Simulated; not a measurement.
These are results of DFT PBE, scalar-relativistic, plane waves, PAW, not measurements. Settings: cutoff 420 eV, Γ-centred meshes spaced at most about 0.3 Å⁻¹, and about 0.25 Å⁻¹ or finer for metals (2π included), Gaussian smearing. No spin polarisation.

These are static total energies at zero pressure.

Two forms of HfSnTe₄ were relaxed alike.

A.

Space group P-3m1 (No. 164). a = 4.064 Å, b = 4.064 Å, c = 14.470 Å, α = 90.00°, β = 90.00°, γ = 120.00°
```
atom  site  symmetry       x       y       z
  Hf    1b      -3m.  0.0000  0.0000  0.5000
  Sn    1a      -3m.  0.0000  0.0000  0.0000
  Te    2d       3m.  0.3333  0.6667  0.1249
  Te    2d       3m.  0.3333  0.6667  0.6198
```

B.

Space group P2/m (No. 10). a = 7.279 Å, b = 3.989 Å, c = 7.428 Å, α = 90.00°, β = 90.61°, γ = 90.00°
| atom | site | symmetry | x | y | z |
| --- | --- | --- | --- | --- | --- |
| Hf | 1e | 2/m | 0.5000 | 0.5000 | 0.0000 |
| Sn | 1a | 2/m | 0.0000 | 0.0000 | 0.0000 |
| Te | 2n | m | 0.1856 | 0.5000 | 0.2373 |
| Te | 2m | m | 0.6584 | 0.0000 | 0.2387 |

Question: Which arrangement of the elements on these sites is preferred, and by what margin?

Answer: A is lower, by 10 meV/atom. The two share one framework of sites and differ in which element sits where. A has space group P-3m1 (No. 164), 34.5 Å³/atom and no gap on its mesh; B has space group P2/m (No. 10), 35.9 Å³/atom and no gap. Counting Te atoms around Hf and Sn (those within 1.25 times the shortest such distance or 1.15 times the sum of covalent radii), A and B both have Hf 6, Sn 6. Both come from invented guesses. Shaken at random and relaxed again, A came back.

For metals, differences of a few meV/atom aren't resolved. No dispersion correction is applied, so the spacing and binding between layers, chains or molecules are poorly described (P-3m1, P2/m), and this can change margins and order among such cells. Spin–orbit coupling, which can matter for Hf and Te, is left out. Cells without such a test can be saddle points.
